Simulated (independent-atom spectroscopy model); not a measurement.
Model calculation of the refractive index n = 1 − δ + i β from Henke atomic scattering factors, independent atoms; the tables cover 30 eV to 30 keV.

The intended calculation: NaCaMg₁₄, density 1.714 g/cm³, photon energy 8047.8 eV.

Question: This was typed. What does the program do?

```yaml
formula: NaCaMg14
density: 1.714   # g/cm3
photon_energy: 8.0478   # eV
```

Answer: It refuses the input: photon energy outside the tables. The energy was typed in keV where eV is read. The sound input gives δ = 5.500e-06 and β = 1.081e-07.
